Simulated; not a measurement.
A distorted cell of hypothetical BeS (space group P4/nmm):

```yaml
crystal:
  lattice:
    - [3.41489, 0.00000, 0.00000]
    - [0.00000, 3.41489, 0.00000]
    - [0.00000, 0.00000, 5.56017]
  atoms:
    - { symbol: Be, position: [0.50000, 0.50000, 0.50000] }
    - { symbol: Be, position: [0.00000, 0.00000, 0.50000] }
    - { symbol: S, position: [0.50000, 0.00000, 0.72146] }
    - { symbol: S, position: [0.00000, 0.50000, 0.27854] }
```

These are PBEsol (plane waves to 420 eV, PAW, scalar-relativistic) values and carry that method's errors. k mesh 10×10×6 (Γ-centred), Fermi-Dirac smearing 0.05 eV. The energy includes the smearing's −TS. Stress and pressure are positive under compression. BeS was placed on the given prototype; in this space group it isn't among the measured cells at hand, so it is a hypothetical phase, unless it forms under other conditions; the measured ambient cells at hand have space group No. 216. BeS was relaxed with its symmetry unable to fall. The relaxation of BeS began in Pnma and ended in this group.

Question: What is the stress tensor (GPa)?

Answer: 
```
    1.7      0.0      0.0
    0.0      1.7      0.0
    0.0      0.0      0.1
```
The pressure, a third of the trace, is 1.2 GPa.

Question: It is the relaxed cell scaled evenly to V/V₀ = 0.968, atoms relaxed where free. What is its energy relative to the relaxed cell?

Answer: 1.9 meV/atom.

(A scan under strain: stresses follow from slopes of the energy per volume, elastic moduli from its curvatures.)
